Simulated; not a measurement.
SrSnO3 (cubic perovskite, space group No. 221) at seven volumes, plane-wave PAW HSE06, scaled uniformly. One row is withheld.

```
V (Å³/atom)  P (GPa)
-----------  -------
12.131         19.61
12.531             ?
12.931          5.48
13.331         -0.01
13.731         -4.64
14.131         -8.54
14.531        -11.84
```

Task: Fit the shown pressures and predict the withheld one.

Result: P = (3/2)B₀(x^(7/2) − x^(5/2))[1 + (3/4)(B′ − 4)(x − 1)] with x = (V₀/V)^(2/3). Least squares on the six rows gives V₀ = 13.331 Å³/atom, B₀ = 167 GPa, B′ = 4.59. At V = 12.531, x = 1.0421 and P = 11.92 GPa. The run itself gave 11.95 GPa.

Space group Pm-3m (cubic perovskite). A made-up cell: these elements were put on the sites of a structure type; the Crystallography Open Database files this formula in space group No. 221, but the cells were not matched. Its standing as an ambient phase is unchecked. The HSE06 relaxation kept the symmetry of its start; its stability against distortions is not shown here. Scalar-relativistic: spin–orbit coupling is off unless named, which matters more the heavier the elements.

Potentials: the later of the program's two PAW sets.
